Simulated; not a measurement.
FrI (zincblende structure)

Computed with an electronic-structure code (plane waves, PAW, 600 eV cutoff): PBEsol, scalar-relativistic, no spin polarisation, Γ-centred 6×6×6 mesh, 0.05 eV Gaussian smearing; PAW files: the program's generated set soft_2.

```
CELL_PARAMETERS angstrom
0.00000 4.35171 4.35171
4.35171 0.00000 4.35171
4.35171 4.35171 0.00000
ATOMIC_POSITIONS crystal
Fr 0.00000 0.00000 0.00000
I 0.25000 0.25000 0.25000
```

The start was a prototype's sites filled with these elements, not a measured cell.

The cell is relaxed to zero pressure at this level.

| Item | Value |
| --- | --- |
| Space group | F-43m (No. 216) |
| Volume | 82.41 Å³/atom |
| Formation energy from the elements (0 K, uncorrected) | -1.38 eV/atom |
| Bulk modulus (Birch–Murnaghan) | 6.2 GPa |
| Pressure derivative B0′ | 5.0 |
| Elastically stable | barely (least eigenvalue 0.3 GPa), so the shear moduli are uncertain |

Question: Estimate the band gap at this level of theory (PBEsol).

Answer: 3.53 eV.

Question: Estimate the shear modulus (Hill) at this level of theory (PBEsol).

Answer: 0.5 GPa.

Formal charges Fr⁺, I⁻ balance and leave closed shells on every ion, so a band insulator is expected, and the gap is 3.53 eV.

Within 0.6 eV of the edges the projected states are 95 % I 5p at the top of the valence band and 90 % Fr 7s at the bottom of the conduction band. Crossing the gap moves an electron from the anion's filled p shell to the metal's empty orbitals, as in ionic insulators.

Semilocal functionals underestimate band gaps, commonly by a third or more. Spin–orbit coupling, which matters for such heavy elements, is left out. The program warned that the potential is rough where the density is thin (voids or gaps), so long spacings are poorly fixed.

Wall times with 2 atoms in the input, where recorded: PBEsol single point (5 runs), 3.4 to 14 s each; PBEsol elastic-constant run, 64 s. They ran on 4 threads of Intel Xeon Platinum 8488C (Sapphire Rapids). Launch command: `dft run input.yaml --threads 4 --pin off --max-ram 4096MiB --backend cpu --events-out ev --progress --plain --runs-dir out`. This isn't a like-for-like benchmark. The hosts were shared, and the program was a development build.
